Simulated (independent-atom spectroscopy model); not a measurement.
## Photoelectron survey of Si

Material: Si, density 2.33 g/cm³ (nominal value). Simulated survey. Each area is atoms × Dirac-Hartree-Slater cross section × dipole angular factor (unpolarised light) × TPP-2M mean free path, with flat transmission and tabulated elemental binding energies, so there are no chemical shifts. The TPP-2M gap parameter is 1.1 eV. Listed are full shells bound by more than 14 eV, with kinetic energy above 150 eV and area above 1 % of the strongest (a doublet is listed only if both partners pass the cuts on binding and kinetic energy, and then whole if its stronger partner passes 1 %); Auger lines and the 2s levels of N, O and F are left out, and shallow levels are bands in real solids.

Conditions: photon energy 1253.6 eV, 90° between source and analyser.

| binding energy (eV) | assignment | relative intensity |
| --- | --- | --- |
| 99.2 | Si 2p3/2 | 58.4 |
| 99.8 | Si 2p1/2 | 29.7 |
| 149.7 | Si 2s | 100.0 |
